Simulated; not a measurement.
## Property card for Gd

Gd:
```cif
data_Gd3
_chemical_formula_sum 'Gd3'
_space_group_name_H-M_alt 'P 1'
_space_group_IT_number 1
_cell_length_a 8.76364
_cell_length_b 8.76364
_cell_length_c 8.76364
_cell_angle_alpha 23.280
_cell_angle_beta 23.280
_cell_angle_gamma 23.280
loop_
_space_group_symop_operation_xyz
  'x, y, z'
loop_
_atom_site_label
_atom_site_type_symbol
_atom_site_fract_x
_atom_site_fract_y
_atom_site_fract_z
_atom_site_occupancy
Gd1 Gd 0.00000 0.00000 0.00000 1
Gd2 Gd 0.22177 0.22177 0.22177 1
Gd3 Gd 0.77823 0.77823 0.77823 1
```
The run started spin-polarised and ended ferromagnetic.

Space group R-3m (No. 166), 9R (Sm type); conventional cell a = 3.5364 Å, b = 3.5364 Å, c = 25.5674 Å, α = 90.00°, β = 90.00°, γ = 120.00°.

Method: PBEsol in a plane-wave PAW code. The cell and atoms are relaxed at this level. Other levels are named where they apply.

Cell and energy:

```json
{
  "volume_per_atom": "30.77 Å³",
  "density": "8.49 g/cm³"
}
```

Electronic structure:

```json
{
  "electronic_character": "metallic (no gap)",
  "Density of states at the Fermi level": "2.0 states/eV per atom (mean over ±0.08 eV)"
}
```

Magnetism:

```json
{
  "magnetic_order": "ferromagnetic",
  "net_moment": "7.36 μB per atom"
}
```

Mechanics:

```json
{
 "Bulk modulus (Birch–Murnaghan fit)": "34.3 GPa",
 "Pressure derivative B′": "3.8"
}
```

The workflow started from a Materials Project entry (that database holds measured and hypothetical structures alike); the Crystallography Open Database copy checked does not list it. It is not the phase usual at ambient conditions (space group No. 194). The cell was relaxed with PBEsol under the symmetry of its start; its stability against distortions is not shown here. Magnetic state: ferromagnetic, the only order run, not a proven ground state. Caveat: open 4f shells can settle in a state that is not the lowest. The program gave a warning on the electronic state, which may not be the lowest. No Hubbard U is applied. Axis ratios of metals converge slowly with the k-mesh, so a and c are less sure than the volume. Scalar-relativistic: spin–orbit coupling is off unless named, which matters more the heavier the elements.

Potentials: the later of the program's two PAW sets.
